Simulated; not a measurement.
A distorted cell of ZrSi₂ (C49 type, space group Cmcm):

```
ZrSi2
1.0
    1.85222    -7.39608     0.00000
    1.85222     7.39608     0.00000
    0.00000     0.00000     3.67894
Si Zr
4 2
Cartesian
  1.87994  -6.58205   2.78692
  1.85222   6.60976   0.91973
  1.85222   3.70120   2.75920
  1.85222  -3.70120   0.91973
  1.85222  -1.55869   2.75920
  1.85222   1.55869   0.91973
```

The numbers are results of PBE (plane waves to 420 eV, PAW, scalar-relativistic), not measurements. k mesh 10×10×10 (Γ-centred), Fermi-Dirac smearing 0.05 eV. The energy includes the smearing's −TS. Stress and pressure are positive under compression. With partly filled bands, energies and forces of such displacements shift with the k mesh and the smearing. Relaxed ZrSi2 has the space group of a phase filed in the COD or a table of measured cells, and wasn't matched to it further. ZrSi2 is run without spin polarisation. ZrSi2 was relaxed with its symmetry unable to fall.

Task: What forces act on the atoms (eV/Å, Cartesian)?

Result: 
```tsv
atom	Fx	Fy	Fz
Si1	-0.260	-0.204	-0.361
Si2	0.014	0.099	0.127
Si3	-0.002	0.027	0.009
Si4	0.007	0.005	-0.009
Zr5	0.028	0.041	0.014
Zr6	0.212	0.032	0.220
```

Task: In it atom 1 sits (0.028, 0.028, 0.028) Å away from its relaxed site. What is its energy relative to the relaxed cell?

Result: 12 meV/cell.

(For displaced atoms, the force is minus the slope of the energy, and its curvature is a force constant, which sets phonon frequencies.)
